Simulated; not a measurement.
Data:

Starting cell, Ge (diamond):

```
Ge
1.0
    0.00000     5.62196     5.62196
    2.81098     0.00000     2.81098
    2.81098     2.81098     0.00000
Ge
4
Direct
  0.00000   0.00000   0.00000
  0.50000   0.00000   0.00000
  0.12500   0.25000   0.25000
  0.62500   0.25000   0.25000
```

A phonon eigenvector at L = (0.5, 0.0, 0.0) is frozen into this cell: atom i moves by Q times the vector below, so Q is the largest atomic displacement, in Å. The cell is held. (q is in reciprocal vectors of the primitive cell; the cell shown is doubled to hold the pattern.)

```csv
atom,x,y,z
Ge1,-0.577,0.577,0.577
Ge2,0.577,-0.577,-0.577
Ge3,0.577,-0.577,-0.577
Ge4,-0.577,0.577,0.577
```

Level of theory: LDA (plane waves to 420 eV, PAW, scalar-relativistic). k mesh 5×10×10 (Γ-centred), Fermi-Dirac smearing 0.05 eV. The energy includes the smearing's −TS. With partly filled bands, energies and forces of such displacements shift with the k mesh and the smearing. Ge was relaxed with its symmetry unable to fall. The relaxation of Ge began in C2/m and ended in this group. ΔE is measured from the undisplaced structure.

The scan covers Q from -0.180 to 0.180 Å in 13 points.

Question: Is this a single well or a double well?

Answer: A single well with its minimum at or next to zero displacement.

Question: Which space group does the distorted structure have?

Answer: R-3m (No. 166), lowered from Fd-3m.

Question: What is the energy change at Q = 0.180 Å?

Answer: 718 meV/cell.

Question: What harmonic wavenumber does the curvature at Q = 0 give?

Answer: 216 cm⁻¹.

(A displaced cell: forces are minus the slopes of the energy, force constants its curvatures, and phonons follow from these.)
